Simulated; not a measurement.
Sc₂C:
```
CELL_PARAMETERS angstrom
      3.33471     0.00000     0.00000
     -1.66735     2.88794     0.00000
      0.00000     0.00000    31.00000
ATOMIC_POSITIONS crystal
  Sc 0.66667 0.33333 0.46112
  C  0.00000 0.00000 0.50000
  Sc 0.33333 0.66667 0.53888
```
The run is spin-polarised; directions of the spins, atom by atom: ↑ 0 ↑.
The layer is periodic in x and y and isolated along z.

Relaxed with r²SCAN+D4.

Q: All from r²SCAN+D4 (plane waves, PAW), unless another level is named. Give the electronic character.

A: metallic.

Q: Predict the work function.

A: 3.81 eV.

Space group P-3m1 (1T M2X-type). The layer was typed in or built on a layer type; whether it exists free-standing was not checked. The cell was relaxed with r²SCAN+D4 under the symmetry of its start; its stability against distortions is not shown here. The final state is ferromagnetic. Two antiferromagnetic starts lost their moments and ended higher in energy, so no antiferromagnetic state was obtained to compare with, and the ferromagnetic one is not a proven ground state. Other orbital occupations within this spin state were not tried.

Potentials: the later of the program's two PAW sets.
